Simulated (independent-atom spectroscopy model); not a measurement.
Microprobe k-ratios of AlSiTe₃

Material: AlSiTe₃, density 4.77 g/cm³ (from a DFT-relaxed cell). k-ratios are calculated against notional pure-element standards by Monte Carlo with 8000 tracks; absorption is included, secondary fluorescence is not, and H to Be give no line.

Input settings:

```yaml
task: "epma"
elements: ["Al", "Si", "Te"]
counts: [1, 1, 3]
density: 4.77   # g/cm^3
beam_energy: 15.0   # keV
take_off_angle: 52.5   # deg
```

Beam 15 keV at normal incidence, take-off angle 52.5°.

```csv
line,mass share (%),k-ratio,k / mass fraction,escaping fraction,mean depth (nm)
Al Kα,6.2,0.0442,0.72,0.52,390
Si Kα,6.4,0.0542,0.84,0.61,380
Te Lα,87.4,0.829,0.95,0.92,340
```

Run: 0.74 s of CPU time on 1 thread of Intel(R) Xeon(R) Processor @ 2.60GHz (shared host), peak memory 0.87 GiB. The time includes the standards where they had not yet been cached.
